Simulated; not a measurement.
A starting guess for LiF:

```yaml
crystal:
  lattice:
    - [0.00000, 2.21747, 2.21747]
    - [2.21747, 0.00000, 2.21747]
    - [2.21747, 2.21747, 0.00000]
  atoms:
    - { symbol: F, position: [0.25000, 0.25000, 0.25000] }
    - { symbol: Li, position: [0.00000, 0.00000, 0.00000] }
```

### Question
What pressure does the unnamed program at the PBE level (PAW) find here?

### Answer
-2.3 GPa.

### Question
Cell and atoms are relaxed under the start's symmetry. What changes?

### Answer
The volume shrinks by 4.7 % and the energy changes by -4 meV/atom; space group F-43m. Structure at the end of this first relaxation, on a 9×9×9 k-mesh:
```yaml
crystal:
  lattice:
    - [0.00000, 2.18252, 2.18252]
    - [2.18252, 0.00000, 2.18252]
    - [2.18252, 2.18252, 0.00000]
  atoms:
    - { symbol: F, position: [0.25000, 0.25000, 0.25000] }
    - { symbol: Li, position: [0.00000, 0.00000, 0.00000] }
```

The start of the workflow was typed in or built on a structure type; neither database checked (COD, Materials Project) lists it. It is not the phase usual at ambient conditions (space group No. 225). The cell was relaxed with PBE under the symmetry of its start; whether a distortion lowers the energy is not shown.

Potentials: the later of the program's two PAW sets.
